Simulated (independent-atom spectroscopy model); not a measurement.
Ion backscattering of La₂ZnNiO₆

Material: La₂ZnNiO₆, density 7.095 g/cm³ (from a DFT-relaxed cell). Calculated for a thin film: kinematic factor at the mean atomic weight, Rutherford cross section in the laboratory frame with L'Ecuyer screening, area = atoms × cross section. Energy loss, isotope splitting and nuclear resonances are left out, resolution is ideal, and atoms about as light as the ion give no peak.

Input settings:

```yaml
task: "rbs"
elements: ["La", "Zn", "Ni", "O"]
counts: [2, 1, 1, 6]
density: 7.095   # g/cm^3
ion: "He"
ion_energy: 2.0   # MeV
scattering_angle: 165   # deg
```

Conditions: 2 MeV ⁴He ions, scattering angle 165°.

```csv
energy (keV),assignment,relative intensity,kinematic factor,cross section (b/sr)
732,O,5.3,0.3659,0.0757
1529,Ni,12.1,0.7645,1.04
1572,Zn,13.9,0.7858,1.19
1786,La,100.0,0.8929,4.30
```
